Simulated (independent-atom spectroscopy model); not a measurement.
Cs₂MgFeC₆N₆: neutron scattering length density

Material: Cs₂MgFeC₆N₆, density 2.902 g/cm³ (from a DFT-relaxed cell). Computed from tabulated neutron scattering lengths and cross sections; absorption goes as the wavelength, and magnetic scattering is left out.

Wavelength 1.54 Å.

```
Scattering length density                                : 4.24 × 10⁻⁶ Å⁻²
Critical q                                               : 0.0146 Å⁻¹
Absorption coefficient                                   : 0.215 cm⁻¹
Incoherent coefficient                                   : 0.0136 cm⁻¹
N × coherent cross section (no crystal structure)        : 0.423 cm⁻¹
1/e length, absorption and incoherent                    : 43.8 mm
X-ray scattering length density at Cu Kα (rₑNΣf₁, Henke) : 22.0 × 10⁻⁶ Å⁻²
```
